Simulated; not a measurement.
CrCoPt2:
```
CELL_PARAMETERS angstrom
      3.87968     0.00000     0.00000
      0.00000     3.87968     0.00000
      0.00000     0.00000     3.70480
ATOMIC_POSITIONS crystal
  Co 0.50000 0.50000 0.00000
  Pt 0.00000 0.50000 0.50000
  Pt 0.50000 0.00000 0.50000
  Cr 0.00000 0.00000 0.00000
```
The run is spin-polarised; directions of the spins, atom by atom: ↓ 0 0 ↑.

Relaxed with r²SCAN. Special points in fractions of this cell's reciprocal vectors: Γ (0.000, 0.000, 0.000); X (0.000, 0.500, 0.000); M (0.500, 0.500, 0.000); Z (0.000, 0.000, 0.500); R (0.000, 0.500, 0.500); A (0.500, 0.500, 0.500).

Task: List the band energies nearest the Fermi level at these points for r²SCAN (plane waves, PAW).

Result: In eV from the Fermi level; about four levels below and three above (degenerate sets whole), none deeper than 8.9 eV; points with the same levels are listed once.

```tsv
k	below	above
Γ ↑	-1.59 -1.05 -0.22 -0.18	0.08 0.56 0.84 0.84
X ↑	-0.69 -0.63 -0.08 -0.01	0.84 1.49 7.39
M ↑	-1.81 -1.79 -1.60 -1.42	0.19 0.19 1.18
Z ↑	-1.09 -0.66 -0.07 -0.07	0.56 1.01 7.52 7.52
R ↑	-1.67 -1.32 -1.03 -0.93	0.19 0.20 1.85 1.85
A ↑	-0.84 -0.84 -0.60 -0.54 -0.10	0.02 0.24 0.24
Γ ↓	-1.70 -1.14 -1.14 -0.80	0.35 1.70 1.70
X ↓	-2.93 -2.36 -1.65 -1.22	1.58 1.68 2.52
M ↓	-2.68 -2.16 -1.90 -1.71	1.41 1.41 1.95 1.95
Z ↓	-2.56 -2.56 -2.43 -2.02 -1.16	0.35 0.87 0.87
R ↓	-2.69 -2.58 -1.21 -0.01	1.47 1.89 2.32
A ↓	-0.65 -0.46 -0.46 -0.16	1.91 1.91 2.58
```

Space group P4/mmm. The workflow started from an entry of the Crystallography Open Database (COD). Whether it is the stable phase at ambient conditions was not checked. The r²SCAN relaxation kept the symmetry of its start; its stability against distortions is not shown here. Spin order of the final state: ferrimagnetic, chosen from 4 collinear starts compared on coarse meshes (ties went to the first, and starts can fall back to one state), not a proven ground state. Other orbital occupations within this spin state were not tried. Spin–orbit coupling is left out wherever it is not named.

Potentials: the later of the program's two PAW sets.
